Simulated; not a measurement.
An input:

Input:
```yaml
crystal:
  lattice:
    - [0.0, 1.6169139493, 1.6169139493]
    - [1.6169139493, 0.0, 1.6169139493]
    - [1.6169139493, 1.6169139493, 0.0]
  atoms:
    - { symbol: C, position: [0.0, 0.0, 0.0] }
kpoints:
  mp_grid: { grid: [22, 22, 22] }
basis: { xc_grid: 2 }
hamiltonian:
  xc: pbe
  dispersion: d3bj
  pseudopotentials: { paw: { folder: ./paw }, kind: paw }
scf:
  occupations: { method: gaussian, width: 0.05 }
relax:
  f_tol: 0.01
  max_steps: 60
  cell: { stress_tol: 0.03 }
output: { eigenvalues: true }
```

Q: How many symmetry operations and irreducible k-points will the run report?

A: 48 operations, 328 of 10648 k-points.

Q: With a cutoff of 420 eV, how many plane waves at Γ?

A: 169.

It took about 5 core-seconds (a rough figure) on shared server cores.

Space group Fm-3m (fcc (Cu type)). The start of the workflow was typed in or built on a structure type; neither database checked (COD, Materials Project) lists it. It is not the phase usual at ambient conditions (space group No. 194, 227). The PBE+D3(BJ) relaxation kept the symmetry of its start; whether a distortion lowers the energy is not shown.

Potentials: the earlier of the program's two PAW sets.

The program is a plane-wave DFT code.
